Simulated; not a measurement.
Property card for two-dimensional Zr2CF2

Zr$_{2}$CF$_{2}$:
```
CELL_PARAMETERS angstrom
      3.30314     0.00000     0.00000
     -1.65157     2.86061     0.00000
      0.00000     0.00000    37.00000
ATOMIC_POSITIONS crystal
  F  0.33333 0.66667 0.43071
  Zr 0.66667 0.33333 0.46673
  C  0.00000 0.00000 0.50000
  Zr 0.33333 0.66667 0.53327
  F  0.66667 0.33333 0.56929
```
Free-standing layer in the xy plane with vacuum along z and no interaction between images.

Method: the unnamed program at the PBE level (PAW). Lattice and atoms are relaxed at this level; other levels are named.

### Structure

- In-plane lattice: a = 3.303 Å
- Distance between the outermost nuclei: 5.13 Å

### Electronic structure

* **Electronic character**: metallic
* **Work function**: 3.96 eV
* **Gap with spin–orbit coupling**: none

### Phonons

- Highest zone-centre frequency: 630 cm⁻¹
- Dynamical stability at Γ: no clearly imaginary mode

Space group P-3m1 (M2XT2 MXene (fcc sites)-type). The layer was typed in or built on a layer type; whether it exists free-standing was not checked. Symmetry was held in the PBE relaxation. No spin polarisation was allowed. As this level gives no gap, phonon frequencies hold no LO–TO term and depend on the k-mesh and smearing (Fermi–Dirac, 0.1 eV here). Spin–orbit coupling is left out wherever it is not named.

Potentials: the later of the program's two PAW sets.
